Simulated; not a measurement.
**AgW, first-principles data**

AgW:
```cif
data_AgW
_chemical_formula_sum 'Ag1 W1'
_space_group_name_H-M_alt 'P 1'
_space_group_IT_number 1
_cell_length_a 3.17622
_cell_length_b 3.17622
_cell_length_c 3.17622
_cell_angle_alpha 90.000
_cell_angle_beta 90.000
_cell_angle_gamma 90.000
loop_
_space_group_symop_operation_xyz
  'x, y, z'
loop_
_atom_site_label
_atom_site_type_symbol
_atom_site_fract_x
_atom_site_fract_y
_atom_site_fract_z
_atom_site_occupancy
Ag1 Ag 0.00000 0.00000 0.00000 1
W1 W 0.50000 0.50000 0.50000 1
```

Space group Pm-3m (No. 221), CsCl type; conventional cell a = b = c = 3.1762 Å, α = β = γ = 90.00°.

Method: DFT-PBEsol with PAW potentials. Geometry: relaxed at this level of theory. Other levels are named where they apply.

**Cell and energy**

```json
{
  "volume_per_atom": "16.02 Å³",
  "density": "15.12 g/cm³",
  "Formation energy from the elements (no fitted shifts)": "1.14 eV/atom"
}
```

**Electronic structure**

```json
{
  "electronic_character": "metallic (no gap)",
  "Density of states at the Fermi level": "1.5 states/eV per atom (mean over ±0.08 eV)",
  "Gap with spin–orbit coupling": "none (metallic)"
}
```

**Mechanics**

```json
{
 "Bulk modulus (Birch–Murnaghan fit)": "2250 kbar",
 "Pressure derivative B′": "4.8",
 "Elastic constants (relaxed ions, GPa)": "C11 = 78.2, C12 = 298, C44 = 146",
 "mechanical_stability": "unstable (C has a negative eigenvalue)"
}
```

**Phonons**

```json
{
  "highest_zone_centre_frequency": "159 cm⁻¹",
  "zone_centre_stability": "no imaginary mode at Γ"
}
```

The start of the workflow was typed in or built on a structure type; neither database checked (COD, Materials Project) lists it. Its standing as an ambient phase is unchecked. Symmetry was held in the PBEsol relaxation. The run is not spin-polarised. Its formation energy is positive at this level, so the cell may be metastable or incomplete. As this level gives no gap, shear constants depend on the k-mesh and smearing (Fermi–Dirac, 0.1 eV here). As this level gives no gap, phonon frequencies hold no LO–TO term and depend on the k-mesh and smearing (Fermi–Dirac, 0.1 eV here). The references are the lowest solids computed at this level, not always the standard phases. Spin–orbit coupling is left out wherever it is not named.

Potentials: the earlier of the program's two PAW sets. The files were generated under PBE; for other functionals the program regenerates the frozen cores, and for LDA and PBEsol the local potential too.
